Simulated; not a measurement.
Input

```yaml
crystal:
  lattice:
    - [-2.0118505317, 2.4471897728, 1.7939581894]
    - [2.4471897728, -2.0118505317, 1.7939581894]
    - [4.0984984601, 4.0984984601, -0.9966335721]
  atoms:
    - { symbol: "Y", position: [0.0416405376, 0.9583594624, 0.0], spin: -0.403 }
    - { symbol: "Y", position: [0.7083594624, 0.2916405376, 0.5], spin: -0.403 }
hamiltonian:
  xc: r2scan
  pseudopotentials:
    kind: paw
    paw:
      "Y": "pseudopotentials/Y.paw"
basis:
  ecutwfc: 500
  fft_grid_basis: typed
kpoints:
  mp_grid: { grid: [16, 16, 9], shift: [0, 0, 0] }
magnetization:
  spin_polarized: true
scf:
  occupations: { method: fermi_dirac, width: 0.05 }
output:
  stress: true
```

Terminal output

```
Engine: dft, x86_64-unknown-linux-gnu
Pseudopotentials: kind: paw
Pseudopotential: Y, paw, valence charge 11, recommended cutoff 500 eV (meta_gga) 
Functional definition: r2SCAN
  parameter k0 = 0.174
  parameter k1 = 0.065
  parameter a1 = 4.9479
  exchange = r2scan_x(k0 = k0, k1 = k1, a1 = a1)
  correlation = r2scan_c
Crystal: 2 atoms, lattice volume = 67.505 Å³
Basis set: ecut = 500 eV, 1737 PW (Γ), exchange–correlation on 108×108×180 points (64 copies of the dense FFT grid, shifted against one another)
Bands: 16, of which v1, the nominal top of the filled ones, is band 11 counted from 1 (10 counted from 0)
Symmetry: 4 space group operations
Space group: C2/c (ITA 15), of the structure as read, at distance tolerance 4.1e-5 Å
Magnetic group: BNS 15.85 (UNI 92), of the structure as read, at distance tolerance 4.1e-5 Å
k-points: 617 of 2304
Non-local potential: Y, projectors of the file, l = 0: 3, l = 1: 2, l = 2: 2, l = 3: 1
PAW form: soft (Blöchl's): semilocal exchange-correlation on the pseudo side does not see the compensation charge
PAW frozen core: Y, regenerated for the run's functional (the file was generated under x = pbe(κ = 0.804, μ = 0.2195149727645171), c = pbe(β = 0.06672455060314922))
PAW one-centre angular grid: Y, 590 points (default); XC on 160 Gauss nodes
Initial density: superposition of atomic densities (chi_scale 0.1, normalization cell)
Starting moments: Σ|m| = 0.806 μB on 2 of 2 sites
Initial wavefunctions: pseudopotential atomic-orbital guess
Functional: x = r2scan, c = r2scan; τ floored in thin density (d = 2e-4 eV/Å³)
iter 1 solved again at ethr=1.22e-3 eV; its pass at ethr=3.10e-3 eV (dr2=2.68e-1 eV) is discarded
SCF iter   1: F=—  HF=-7719.311241 eV  |F-HF|=—  |Δ(HF+E_count)|=         —  Δρ=1.13e-2 (↑6.20e-3 ↓1.13e-2)  dr2=2.79e-1  dr2_τ=2.25e-3  dr2_m=9.13e-3  M=-0.626 μB ∫|m|=0.626 μB  β_m=1.00  ethr=1.22e-3  ⟨swp⟩=1.9  Hψ=116201  notcnv=0
Mixer restart at iter 1: flushing history
spin=Collinear: Kerker preconditioning applied to the charge; magnetization (m = ρ↑ − ρ↓) channel mixes plain (no charge-response kernel on spin).
SCF iter   2: F=—  HF=-7719.461000 eV  |F-HF|=—  |Δ(HF+E_count)|=         —  Δρ=7.48e-3 (↑6.32e-3 ↓7.48e-3)  dr2=1.80e-1  dr2_τ=3.17e-4  dr2_m=2.31e-3  M=-0.725 μB ∫|m|=0.725 μB  β_m=1.00  ethr=1.22e-3  ⟨swp⟩=2.0  Hψ=29611  notcnv=0
Mixer restart at iter 2: flushing history
SCF iter   3: F=—  HF=-7719.472164 eV  |F-HF|=—  |Δ(HF+E_count)|=   1.12e-2  Δρ=6.04e-3 (↑5.92e-3 ↓6.04e-3)  dr2=1.20e-1  dr2_τ=4.67e-4  dr2_m=4.39e-3  M=-0.978 μB ∫|m|=0.982 μB  β_m=0.43  ethr=8.17e-4  ⟨swp⟩=2.0  Hψ=27043  notcnv=0  defer=1  κ⁻¹=1.0e0(r=1)
SCF iter   4: F=—  HF=-7719.476665 eV  |F-HF|=—  |Δ(HF+E_count)|=   4.50e-3  Δρ=3.07e-3 (↑3.07e-3 ↓1.56e-3)  dr2=1.17e-2  dr2_τ=8.18e-4  dr2_m=1.56e-3  M=-1.400 μB ∫|m|=1.447 μB  β_m=1.00  ethr=5.45e-4  ⟨swp⟩=2.6  Hψ=41711  notcnv=0  defer=1  κ⁻¹=2.9e-2(r=2)
SCF iter   5: F=—  HF=-7719.497608 eV  |F-HF|=—  |Δ(HF+E_count)|=   2.09e-2  Δρ=1.63e-3 (↑1.63e-3 ↓1.34e-3)  dr2=4.68e-3  dr2_τ=6.02e-5  dr2_m=3.33e-4  M=-1.449 μB ∫|m|=1.507 μB  β_m=1.00  ethr=5.32e-5  ⟨swp⟩=2.0  Hψ=38517  notcnv=0  defer=8  κ⁻¹=2.8e-2(r=3)
SCF iter   6: F=—  HF=-7719.499532 eV  |F-HF|=—  |Δ(HF+E_count)|=   1.92e-3  Δρ=9.01e-4 (↑6.43e-4 ↓9.01e-4)  dr2=1.30e-3  dr2_τ=1.32e-5  dr2_m=7.05e-5  M=-1.401 μB ∫|m|=1.462 μB  β_m=1.00  ethr=2.13e-5  ⟨swp⟩=2.5  Hψ=36661  notcnv=0  defer=8  κ⁻¹=6.7e-3(r=4)
SCF iter   7: F=—  HF=-7719.499651 eV  |F-HF|=—  |Δ(HF+E_count)|=   1.19e-4  Δρ=3.61e-4 (↑2.01e-4 ↓3.61e-4)  dr2=1.16e-4  dr2_τ=1.51e-6  dr2_m=2.04e-5  M=-1.356 μB ∫|m|=1.421 μB  β_m=1.00  ethr=5.92e-6  ⟨swp⟩=2.1  Hψ=30885  notcnv=0  defer=19  κ⁻¹=1.0e-3(r=5)
SCF iter   8: F=—  HF=-7719.499843 eV  |F-HF|=—  |Δ(HF+E_count)|=   1.92e-4  Δρ=1.33e-4 (↑9.41e-5 ↓1.33e-4)  dr2=6.91e-6  dr2_τ=2.82e-7  dr2_m=5.17e-6  M=-1.338 μB ∫|m|=1.401 μB  β_m=1.00  ethr=5.27e-7  ⟨swp⟩=2.0  Hψ=32638  notcnv=0  defer=19  κ⁻¹=4.8e-5(r=6)
SCF iter   9: F=—  HF=-7719.499768 eV  |F-HF|=—  |Δ(HF+E_count)|=   7.48e-5  Δρ=6.70e-5 (↑5.57e-5 ↓6.70e-5)  dr2=2.27e-6  dr2_τ=1.22e-7  dr2_m=1.46e-6  M=-1.342 μB ∫|m|=1.402 μB  β_m=1.00  ethr=3.14e-8  ⟨swp⟩=2.4  Hψ=34565  notcnv=0  defer=19  κ⁻¹=1.0e-5(r=7)
SCF iter  10: F=—  HF=-7719.499755 eV  |F-HF|=—  |Δ(HF+E_count)|=   1.31e-5  Δρ=3.33e-5 (↑3.33e-5 ↓3.23e-5)  dr2=7.29e-7  dr2_τ=4.74e-8  dr2_m=3.88e-7  M=-1.345 μB ∫|m|=1.404 μB  β_m=1.00  ethr=1.03e-8  ⟨swp⟩=2.2  Hψ=34286  notcnv=0  defer=19  κ⁻¹=1.4e-6(r=8)
SCF iter  11: F=—  HF=-7719.499757 eV  |F-HF|=—  |Δ(HF+E_count)|=   2.17e-6  Δρ=1.50e-5 (↑1.50e-5 ↓1.42e-5)  dr2=2.47e-7  dr2_τ=5.13e-9  dr2_m=5.54e-8  M=-1.347 μB ∫|m|=1.405 μB  β_m=1.00  ethr=3.31e-9  ⟨swp⟩=2.0  Hψ=33963  notcnv=0  defer=19  κ⁻¹=2.8e-7(r=8)
SCF iter  12: F=—  HF=-7719.499758 eV  |F-HF|=—  |Δ(HF+E_count)|=   1.02e-6  Δρ=7.58e-6 (↑7.58e-6 ↓6.41e-6)  dr2=5.57e-8  dr2_τ=8.03e-10  dr2_m=1.49e-8  M=-1.348 μB ∫|m|=1.406 μB  β_m=1.00  ethr=1.12e-9  ⟨swp⟩=2.1  Hψ=31739  notcnv=0  defer=19  κ⁻¹=2.1e-6(r=8)
SCF iter  13: F=—  HF=-7719.499759 eV  |F-HF|=—  |Δ(HF+E_count)|=   5.37e-7  Δρ=3.18e-6 (↑3.18e-6 ↓2.00e-6)  dr2=1.12e-8  dr2_τ=1.54e-10  dr2_m=2.10e-9  M=-1.348 μB ∫|m|=1.407 μB  β_m=1.00  ethr=2.53e-10  ⟨swp⟩=2.8  Hψ=35898  notcnv=0  defer=19  κ⁻¹=7.6e-7(r=8)
SCF iter  14: F=—  HF=-7719.499759 eV  |F-HF|=—  |Δ(HF+E_count)|=   4.20e-8  Δρ=2.02e-6 (↑2.02e-6 ↓1.82e-6)  dr2=3.87e-9  dr2_τ=1.49e-10  dr2_m=1.57e-9  M=-1.348 μB ∫|m|=1.407 μB  β_m=1.00  ethr=5.09e-11  ⟨swp⟩=1.9  Hψ=64977  notcnv=0  κ⁻¹=1.1e-6(r=8)
SCF iter  15: F=—  HF=-7719.499759 eV  |F-HF|=—  |Δ(HF+E_count)|=   2.54e-8  Δρ=8.68e-7 (↑8.68e-7 ↓8.10e-7)  dr2=9.58e-10  dr2_τ=1.54e-11  dr2_m=2.76e-10  M=-1.349 μB ∫|m|=1.407 μB  β_m=1.00  ethr=1.76e-11  ⟨swp⟩=3.6  Hψ=52739  notcnv=0  κ⁻¹=1.7e-6(r=8)
SCF iter  16: F=-7719.499759 eV  HF=-7719.499759 eV  |F-HF|=4.21e-10  |Δ(HF+E_count)|=   4.85e-9  Δρ=4.84e-7 (↑4.84e-7 ↓4.57e-7)  dr2=2.31e-10  dr2_τ=5.56e-12  dr2_m=6.16e-12  M=-1.349 μB ∫|m|=1.407 μB  ethr=4.35e-12  ⟨swp⟩=3.0  Hψ=43966  notcnv=0
SCF 1 converged in 16 iterations: F = -7719.499759 eV  dr2 = 2.31e-10
this state was not tested for a lower state beside it, because the mixer in use, unlike msr1, does not test its closes by its own steps (another_mixer; see scf.mixing.algorithm and scf.lower_state_search)
SCF converged after 16 iterations
Magnetization: -1.3486 μB (10.3257 up, 11.6743 down)
Absolute magnetization: 1.4074 μB (∫|ρ↑−ρ↓|, with the PAW one-centre terms)
Spin contamination: 0.0455 ħ² per cell (⟨S²⟩ above its minimum at these occupations)
Per-site moments (μB) at R_I (Å): [(-0.40270847182849856, 1.4908228786271365), (-0.4027084718284981, 1.4908228786271365)]
Free energy (F): -7719.499759 eV
Harris-Foulkes:  -7719.499759 eV  (|F-HF|=4.21e-10)
Internal energy: -7719.485093 eV  (E = F + TS)
E sigma→0 (E₀):  -7719.492426 eV
Entropy (-TS):   -0.014665 eV (-7.333 meV/atom)
Fermi energy:    9.166652 eV
--- Per-component energies (eV) ---
  E_band       = -268.180769
  E_kinetic    = 607.288975
  E_local      = -1243.994555  (includes V_loc(G=0)·N_el)
  E_nonlocal   = 99.468623
  E_hartree    = 393.112495
  E_xc         = -334.731003
  E_vxc        = -442.239928  (∫ρ·V_xc dr)
  E_paw        = -5683.227930  (= ΣΔE_a)
  E_vpaw       = -99.120135  (= ΣTr[D̂ρ^β])
  E_aug_tail   = 0.000006  (compensation charges beyond the density's cutoff)
  E_vtau       = 24.191185  (kinetic-family band-sum trace: ∫τ·v_τ [+ j·A + Jᵃ·Aᵃ] dr)
  E_ewald      = -1557.093797
  E_core_change = -0.307907  (= ΣΔE_core)
  E_smearing   = -0.014665  (= −TS)
  E_closure    = 0.000000  (closes the sum)
  Σ components = -7719.499759   (vs F -7719.499759, Δ=0.00e0)
--- Stress (GPa, compression-positive) ---
       -0.010184      -0.014897       0.010854
       -0.014897      -0.010184       0.010854
        0.010854       0.010854       0.005340
  P = ⅓ Tr σ = -0.0050 GPa (-0.050 kbar)
```

A run of the r2SCAN equation of state behind this (2 atoms in its input) took 64 s of wall time on 2 threads of Arm Neoverse V2, with a peak memory of 0.79 GiB. The command was `dft run input.yaml --threads 2 --pin off --max-ram 6144MiB --backend cpu --events-out ev --progress --plain --runs-dir out`. The host was shared, so the time is rough. The program was a development build.
